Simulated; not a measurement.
## Property card for CsCl

CsCl:
```cif
data_ClCs
_chemical_formula_sum 'Cs1 Cl1'
_space_group_name_H-M_alt 'P 1'
_space_group_IT_number 1
_cell_length_a 4.87775
_cell_length_b 4.87775
_cell_length_c 4.87775
_cell_angle_alpha 60.000
_cell_angle_beta 60.000
_cell_angle_gamma 60.000
loop_
_space_group_symop_operation_xyz
  'x, y, z'
loop_
_atom_site_label
_atom_site_type_symbol
_atom_site_fract_x
_atom_site_fract_y
_atom_site_fract_z
_atom_site_occupancy
Cs1 Cs 0.00000 0.00000 0.00000 1
Cl1 Cl 0.50000 0.50000 0.50000 1
```

Space group Fm-3m (No. 225), rock salt; conventional cell a = b = c = 6.8982 Å, α = β = γ = 90.00°.

Method: PBEsol (plane waves, PAW). Geometry: relaxed at this level of theory. Other levels are named where they apply.

**Cell and energy**

Volume per atom: 41.03 Å³
Density: 3.41 g/cm³
Formation energy from the elements (no fitted shifts): -1.97 eV/atom

**Electronic structure**

- Band gap = 4.89 eV (indirect)
- Valence-band maximum = at X
- Conduction-band minimum = at Γ
- Smallest direct gap on the standard path = 4.94 eV
- Electron effective mass = 0.40 mₑ (isotropic)
- Electron effective mass with spin–orbit coupling = 0.40 mₑ (isotropic)
- Hole effective mass = 0.69, 13, 13 mₑ (principal values)
- Hole effective mass with spin–orbit coupling = 1.2, 1.2, 8.9 mₑ (principal values)
- HSE06 gap on the PBEsol cell = 6.28 eV
- Gap with spin–orbit coupling = 4.82 eV

**Mechanics**

Bulk modulus (Birch–Murnaghan fit): 14.7 GPa
Pressure derivative B′: 5.3
Elastic constants (relaxed ions, GPa): C11 = 33.8, C12 = 5.2, C44 = 3.7
Mechanical stability: stable (all eigenvalues of C positive)
Hill bulk and shear moduli: 14.7 and 6.6 GPa
Young's modulus: 17.3 GPa
Poisson's ratio: 0.30
Debye temperature from the elastic constants: 135 K

**Dielectric response**

- Electronic dielectric constant ε∞ (DFPT) = 2.50
- Static dielectric constant ε0 (ions relaxed, cell fixed) = 6.06
- Born charges (a third of the trace) = Cs +1.26, Cl -1.26 e

**Phonons**

- Highest zone-centre frequency (without LO–TO term) = 2.92 THz
- Zone-centre stability = no imaginary mode at Γ
- Dynamical stability on the path = stable (no imaginary branch)
- Zero-point energy = 14.3 meV/atom
- Vibrational entropy at 300 K = 52.9 J/(K·mol of atoms)

The first step of the workflow began from a Materials Project structure, measured or hypothetical; the Crystallography Open Database files this formula in space group No. 225, but the cells were not matched. It is not the phase usual at ambient conditions (space group No. 221). The PBEsol relaxation kept the symmetry of its start. The references are the lowest solids computed at this level, not always the standard phases (solids in place of the gases). Spin–orbit coupling is left out wherever it is not named.

Potentials: the later of the program's two PAW sets.
